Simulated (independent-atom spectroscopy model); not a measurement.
## Rb₃ZnH₅: X-ray fluorescence

Material: Rb₃ZnH₅, density 3.039 g/cm³ (from a DFT-relaxed cell). Calculated with the Sherman equation for a thick sample under monochromatic light: primary fluorescence only, ideal detector. Only a fixed set of main lines is modelled (Kα, Kβ; from Sc Lℓ, Lη, Lα, Lβ1-4,6,15, Lγ1-3; from Gd Mα and Mβ, which are rough), and Siegbahn partners within 80 eV are merged at their weighted mean. Lines under 1 keV or 0.3 % are left out.

Conditions: 17.479 keV photons, incidence 60°, take-off 40° from the surface.

```
energy (keV)  assignment  relative intensity  depth (μm)
       8.631    Zn Kα1,2                 9.1          16
       9.572    Zn Kβ1,3                 1.5          18
      13.375    Rb Kα1,2               100.0          21
      14.958    Rb Kβ1,3                17.5          24
      15.185      Rb Kβ2                 2.0          24
```

The depth is the 1/e sampling depth of each line in this geometry.

Q: How do the shares of the listed intensity compare with the atomic fractions?

A: Rb: 91.9 % of the intensity, 33.3 % of the atoms; Zn: 8.1 % of the intensity, 11.1 % of the atoms. Excitation, fluorescence yield and absorption in the matrix differ from line to line. No peak is listed for H (not excited, outside the range or under the cut).
